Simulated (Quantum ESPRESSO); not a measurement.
# Band energies of PbS

```xyz
2
Lattice="2.0853 1.2039 3.4072 -2.0853 1.2039 3.4072 0.0000 -2.4078 3.4072" Properties=species:S:1:pos:R:3 pbc="T T T"
S      0.0000     0.0000     5.3650
Pb     0.0000     0.0000     0.1997
```

PBE (stringent potentials; Quantum ESPRESSO, PseudoDojo norm-conserving, 88 Ry, scalar-relativistic); path ΓLB1,BZΓX,QFP1Z,LP; energies in eV from the valence-band maximum.

| k (1/Å) | point | band 10 | band 11 | band 12 | band 13 | band 14 | band 15 | band 16 | band 17 |
|---|---|---|---|---|---|---|---|---|---|
| 0.00 | Γ | -13.76 | -6.02 | -2.27 | -2.27 | -2.26 | 5.22 | 5.24 | 5.24 |
| 0.46 |  | -13.24 | -7.52 | -2.10 | -2.10 | -1.21 | 2.34 | 3.20 | 3.20 |
| 0.92 | L | -12.48 | -8.96 | -1.87 | -1.87 | 0.00 | 0.32 | 1.92 | 1.93 |
| 1.03 |  | -12.45 | -8.93 | -2.14 | -1.95 | -0.30 | 0.56 | 2.03 | 2.32 |
| 1.57 |  | -12.01 | -8.09 | -4.48 | -4.40 | -1.08 | 2.11 | 4.57 | 4.64 |
| 1.68 | B1 | -11.98 | -8.02 | -4.56 | -4.56 | -1.07 | 2.17 | 4.65 | 4.65 |
| 1.68 | B | -11.98 | -8.02 | -4.56 | -4.56 | -1.07 | 2.17 | 4.65 | 4.65 |
| 2.00 |  | -12.19 | -8.47 | -3.81 | -3.43 | -1.06 | 1.66 | 3.73 | 4.26 |
| 2.43 | Z | -12.48 | -8.95 | -1.86 | -1.86 | -0.04 | 0.37 | 1.92 | 1.92 |
| 2.54 |  | -12.56 | -8.83 | -1.89 | -1.89 | -0.25 | 0.62 | 2.01 | 2.01 |
| 3.12 |  | -13.62 | -6.50 | -2.22 | -2.22 | -1.90 | 3.98 | 4.43 | 4.43 |
| 3.35 | Γ | -13.76 | -6.02 | -2.27 | -2.27 | -2.26 | 5.22 | 5.24 | 5.24 |
| 3.66 |  | -13.52 | -6.78 | -2.56 | -2.04 | -1.53 | 3.21 | 3.75 | 4.53 |
| 4.17 |  | -12.39 | -8.37 | -4.06 | -2.16 | -1.13 | 1.69 | 2.59 | 4.34 |
| 4.48 | X | -12.03 | -8.06 | -4.92 | -3.05 | -2.56 | 3.31 | 4.14 | 5.07 |
| 4.48 | Q | -12.03 | -8.06 | -4.92 | -3.05 | -2.56 | 3.31 | 4.14 | 5.07 |
| 4.61 |  | -12.01 | -7.70 | -5.15 | -3.32 | -3.05 | 3.75 | 4.89 | 5.35 |
| 4.86 | F | -12.02 | -7.25 | -5.34 | -3.56 | -3.56 | 3.76 | 5.62 | 5.74 |
| 5.23 | P1 | -12.03 | -8.06 | -4.92 | -3.05 | -2.56 | 3.31 | 4.14 | 5.07 |
| 5.70 |  | -12.42 | -8.85 | -2.57 | -2.06 | -0.72 | 0.95 | 2.24 | 2.87 |
| 5.89 | Z | -12.48 | -8.95 | -1.86 | -1.86 | -0.04 | 0.37 | 1.92 | 1.92 |
| 5.89 | L | -12.48 | -8.96 | -1.87 | -1.87 | 0.00 | 0.32 | 1.92 | 1.93 |
| 6.07 |  | -12.41 | -8.86 | -2.57 | -2.07 | -0.72 | 0.95 | 2.24 | 2.87 |
| 6.54 | P | -12.03 | -8.06 | -4.92 | -3.05 | -2.56 | 3.31 | 4.14 | 5.07 |

The PBE gap is direct, 0.32 eV at L.

Spin-orbit coupling is left out; with 6p states at a band edge it can lower the gap by many tenths of an eV, most of a small gap. So small a PBE gap in heavy elements may be inverted, where one-shot corrections to single bands mislead.

Geometry relaxed with PBEsol.

This is not the ordinary phase of the substance; no match was found in the copy of COD used, and its stability was not checked.
